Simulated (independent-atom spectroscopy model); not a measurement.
## X-ray reflectivity of HfN / GaN

Calculated: specular X-ray reflectivity by Parratt recursion with Névot-Croce roughness and Henke factors; no beam divergence or background; θ is the grazing angle of incidence, not 2θ. Photon energy 17479.3 eV; layers from the top.

```
layer  density (g/cm³)  thickness (nm)  roughness of its top (nm)
  HfN            11.79            13.9                        0.9
  GaN             6.15       substrate                        0.6
```

(θ (°), log₁₀ R): (0.080, -0.03), (0.110, -0.05), (0.140, -0.07), (0.170, -0.12), (0.200, -0.25), (0.230, -0.78), (0.260, -1.68), (0.290, -1.46), (0.320, -1.78), (0.350, -2.66), (0.380, -2.63), (0.410, -2.42), (0.440, -2.69), (0.470, -3.50), (0.500, -3.81), (0.530, -3.31), (0.560, -3.38), (0.590, -3.91), (0.620, -5.84), (0.650, -4.36), (0.680, -4.12), (0.710, -4.36), (0.740, -5.13), (0.770, -5.84), (0.800, -5.02), (0.830, -4.98), (0.860, -5.31), (0.890, -6.04), (0.920, -6.04), (0.950, -5.76), (0.980, -5.83), (1.010, -6.19), (1.040, -6.60), (1.070, -6.58), (1.100, -6.53), (1.130, -6.68), (1.160, -6.97), (1.190, -7.21), (1.220, -7.26), (1.250, -7.33)

The reflectivity stays below one half from 0.23° on. Away from its ends the grid shows 7 minima deeper than 0.02 in log₁₀ R, and log₁₀ R is -7.3 at 1.25°.
